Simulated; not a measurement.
## Be2C: reading a single point

```
Be C
1.0
     0.00000    2.18125    2.18125
     2.18125    0.00000    2.18125
     2.18125    2.18125    0.00000
Be C
2 1
Direct
  0.25000 0.25000 0.25000
  0.75000 0.75000 0.75000
  0.00000 0.00000 0.00000
```

Single point with r2SCAN, no spin polarisation. Cutoff 500 eV, PAW datasets, 10×10×10 Γ-centred k mesh, fermi-dirac filling (width 0.0878 eV).

Question: Metal or insulator? Give the gap.

Answer: The gap is 1.52 eV, indirect (the least direct gap found is 4.59 eV).

Question: What does the stress say?

Answer: The pressure is -5.6 GPa (compression positive), so with the atoms held at these fractions the cell would first shrink.

Question: Is it stable against the elements?

Answer: -0.28 eV an atom against the elements' usual phases (free molecules for gases, crystals otherwise, with no correction for O₂ or N₂), so it is bound against them; other compounds may still compete. Relaxing would lower it.

Origin: a database entry at a rescaled volume.

Run time: the run behind this (3 atoms in its input) took 16 s on one thread (processor not recorded). The program was a development build.
